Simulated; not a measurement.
## FeSi2 (P4/mmm) at 2 levels of theory

One geometry, relaxed with PBE; plane waves with PAW potentials, scalar-relativistic. Collinear spin in the rows r2SCAN; the others have none, so their zero moments are imposed. Gaps are the least over mesh and band path; pressure is positive in compression.

```yaml
crystal:
  lattice:
    - [2.70320, 0.00000, 0.00000]
    - [0.00000, 2.70320, 0.00000]
    - [0.00000, 0.00000, 5.13861]
  atoms:
    - { symbol: Fe, position: [0.00000, 0.00000, 0.00000] }
    - { symbol: Si, position: [0.50000, 0.50000, 0.27240] }
    - { symbol: Si, position: [0.50000, 0.50000, 0.72760] }
```

```
level  cutoff (eV)    k mesh  gap (eV)  pressure (GPa)  largest moment (μB)
  PBE          420  18×18×10         0             0.0                 0.00
```

Question: What comes out on the same cell with r2SCAN?

Answer:
```
 level  cutoff (eV)    k mesh  gap (eV)  pressure (GPa)  largest moment (μB)
r2SCAN          500  18×18×10         0            -4.6                 0.18
```

The state reached may not be the lowest one. 

It was relaxed from a cell as deposited in COD.

Wall times with 3 atoms in the input, where recorded: PBE single point, 65 s; PBE cell relaxation, 2.5 min; r2SCAN single point, 3.1 min. They ran on one thread of Intel Xeon Platinum 8259CL (Skylake/Cascade Lake). The times give a sense of scale, and aren't a controlled comparison. The hosts were shared with other jobs. The program was a development build.
